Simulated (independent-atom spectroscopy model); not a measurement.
# Angle-resolved photoemission from 9.7 nm HfO₂ on Si

Model calculation of the angle-resolved photoelectron peak ratio of a uniform film on a substrate, with effective attenuation lengths from TPP-2M inelastic mean free paths (nominal band gaps) corrected for elastic scattering by the single-scattering albedo, Dirac-Hartree-Slater cross sections, magic-angle geometry in the dipole approximation. Angles are from the surface normal. Film HfO₂ (8.52 g/cm³) on Si (2.33 g/cm³), photon energy 9251.7 eV, peaks Hf 3p3/2 (film) and Si 1s (substrate).

Attenuation lengths: 7.84 nm for the film peak in the film, 8.10 nm for the substrate peak in the film and 12.1 nm in the substrate.

The ratio is R = R∞·[1 − exp(−d/(L_f cos θ))]/exp(−d/(L_s cos θ)), with L_f and L_s the first two lengths and R∞ = 1.397 the ratio of the bulk signals, which holds the third.

| emission angle (°) | film/substrate ratio |
| --- | --- |
| 0 | 3.28 |
| 10 | 3.37 |
| 20 | 3.65 |
| 30 | 4.23 |
| 40 | 5.34 |
| 45 | 6.27 |
| 50 | 7.68 |
| 55 | 9.95 |
